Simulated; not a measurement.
Relaxed hypothetical Rh (diamond):

```xyz
4
Lattice="0.0000 5.4331 5.4331 2.7165 2.7165 5.4331 2.7165 2.7165 0.0000" Properties=species:S:1:pos:R:3 pbc="T T T"
Rh     4.0748     4.0748     4.0748
Rh     4.0748     6.7913     6.7913
Rh     2.7165     8.1496     8.1496
Rh     2.7165     5.4331     5.4331
```

Two modes at X = (0.5, 0.5, 0.0) (DFPT: 52i cm⁻¹ and 52i cm⁻¹) are frozen in together at fixed cell: atom i moves by Q₁·u₁ + Q₂·u₂. The undisplaced cell, held in its symmetry, isn't the lowest point of the map. (q is in reciprocal vectors of the primitive cell; the cell shown is doubled to hold the pattern.)

| atom | u₁ | u₂ |
|---|---|---|
| Rh1 | (0.000, 1.000, 0.000) | (-1.000, 0.000, 0.000) |
| Rh2 | (0.000, -1.000, 0.000) | (1.000, 0.000, 0.000) |
| Rh3 | (1.000, 0.000, 0.000) | (0.000, -1.000, 0.000) |
| Rh4 | (-1.000, 0.000, 0.000) | (0.000, 1.000, 0.000) |

Method: PBEsol (plane waves to 420 eV, PAW, scalar-relativistic). k mesh 12×12×12 (Γ-centred), Fermi-Dirac smearing 0.05 eV. With partly filled bands, energies and forces of such displacements shift with the k mesh and the smearing. Rh is run without spin polarisation. Rh was placed on the diamond prototype; in this space group it isn't among the measured cells at hand, so it is a hypothetical phase, unless it forms under other conditions; the measured ambient cells at hand have space group No. 225. Rh was relaxed with its symmetry unable to fall.

```csv
largest force (eV/Å),Q₁ = -0.594,Q₁ = -0.396,Q₁ = -0.198,Q₁ = 0.000,Q₁ = 0.198,Q₁ = 0.396,Q₁ = 0.594
Q₂ = -0.594,…,1.34,0.71,0.01,0.71,1.34,…
Q₂ = -0.396,1.34,1.17,0.71,…,0.71,1.17,1.34
Q₂ = -0.198,0.71,0.71,0.42,0.16,0.42,0.71,0.71
Q₂ = 0.000,0.01,…,0.16,0.00,0.16,…,0.01
Q₂ = 0.198,0.71,0.71,0.42,0.16,0.42,0.71,0.71
Q₂ = 0.396,1.34,1.17,0.71,…,0.71,1.17,1.34
Q₂ = 0.594,…,1.34,0.71,0.01,0.71,1.34,…
```

Question: What belongs in the gaps?

Answer: 
- Q₂ = -0.594, Q₁ = -0.594: 1.62
- Q₂ = -0.594, Q₁ = 0.594: 1.62
- Q₂ = -0.396, Q₁ = 0.000: 0.12
- Q₂ = 0.000, Q₁ = -0.396: 0.12
- Q₂ = 0.000, Q₁ = 0.396: 0.12
- Q₂ = 0.396, Q₁ = 0.000: 0.12
- Q₂ = 0.594, Q₁ = -0.594: 1.62
- Q₂ = 0.594, Q₁ = 0.594: 1.62

(A displaced cell: forces are minus the slopes of the energy, force constants its curvatures, and phonons follow from these.)
